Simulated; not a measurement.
TaTe:
```cif
data_Ta2Te2
_chemical_formula_sum 'Te2 Ta2'
_space_group_name_H-M_alt 'P 1'
_space_group_IT_number 1
_cell_length_a 5.33874
_cell_length_b 5.33874
_cell_length_c 4.68994
_cell_angle_alpha 90.000
_cell_angle_beta 90.000
_cell_angle_gamma 141.056
loop_
_space_group_symop_operation_xyz
  'x, y, z'
loop_
_atom_site_label
_atom_site_type_symbol
_atom_site_fract_x
_atom_site_fract_y
_atom_site_fract_z
_atom_site_occupancy
Te1 Te 0.63745 0.36255 0.25000 1
Ta1 Ta 0.92135 0.07865 0.25000 1
Te2 Te 0.36255 0.63745 0.75000 1
Ta2 Ta 0.07865 0.92135 0.75000 1
```

Relaxed with PBEsol.

Task: Decompose the optical modes at the zone centre into irreducible representations, and say which are infrared and Raman allowed.

Result: Point group mmm: Γ_opt = 2Ag + 2B1g + B1u + B2u + 2B3g + B3u. Infrared: B1u, B2u, B3u. Raman: Ag, B1g, B3g.

Task: Assign frequencies (DFPT, PBEsol in a plane-wave PAW code).

Result: B3g 100, B1u 105, Ag 120, B1g 125, B1g 145, B3g 151, B3u 165, B2u 184, Ag 200 cm⁻¹.

Subscripts of B labels follow the axes of the standard setting.

Space group Cmcm. The start of the workflow was typed in or built on a structure type; neither database checked (COD, Materials Project) lists it. Its standing as an ambient phase is unchecked. The cell was relaxed with PBEsol under the symmetry of its start; whether a distortion lowers the energy is not shown. No spin polarisation was allowed. As this level gives no gap, phonon frequencies hold no LO–TO term and depend on the k-mesh and smearing (Fermi–Dirac, 0.1 eV here). Scalar-relativistic: spin–orbit coupling is off unless named, which matters more the heavier the elements.

Potentials: the earlier of the program's two PAW sets. The files were generated under PBE; for other functionals the program regenerates the frozen cores, and for LDA and PBEsol the local potential too.
